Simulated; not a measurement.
**Stress against strain in HfRu**

```xyz
2
Lattice="3.2250 0.0000 0.0000 0.0000 3.2250 0.0000 0.0000 0.0000 3.2250" Properties=species:S:1:pos:R:3 pbc="T T T"
Hf    0.0000    0.0000    0.0000
Ru    1.6125    1.6125    1.6125
```

Atoms are numbered in the order listed.

The cell comes from COD entry 1523508, which wasn't checked; take it as a given geometry.

No spin–orbit coupling, which matters for the heavy atoms here.

Level of theory: DFT, PBEsol, all-electron LAPW, scalar-relativistic.

The runs use a Γ-centred 11×11×11 k mesh, Fermi–Dirac smearing of 0.08 eV, basis error target 0.5 meV/atom, no spin polarisation.

The strain is applied along the Cartesian axes of the cell as listed (γ is the engineering shear, twice εxy = εyz = εzx). Fractional coordinates are held (clamped ions).

σ is the change of stress from the unstrained cell, whose pressure is -3.03 GPa (positive in compression); in σ tension is positive, so slopes are stress–strain coefficients at that pressure. In a metal the k mesh adds noise.

Only quantities that a quadratic follows smoothly over the whole series are listed; rougher ones are left out.

```
      γ  σxy (GPa)
-0.0200      -1.70
-0.0100      -0.82
 0.0000       0.00
 0.0200       1.50
```

Q: Fit the series and read off the stiffness at zero strain.

A: Least-squares fits y = p0 + p1 x + p2 x² to the rows give σxy (GPa): p1 = 80, p2 = -250. So C44 (clamped ions) = 80 GPa.

Q: One run, at γ = 0.0100, is withheld. Predict its row.

A: The fits give 0.78; the run gave 0.77.

Time and hardware: 5 timed runs behind this (inputs of 2 atoms) took 25 to 97 s of wall time each (median 93 s), on one thread of Arm Neoverse V1 or Intel Xeon 6975P-C (Granite Rapids). Launch command: `dft run input.yaml --threads 1 --pin off --max-ram 3072MiB --backend cpu --events-out ev --progress --plain --runs-dir out`. The hosts were shared with other jobs. The program was a development build.
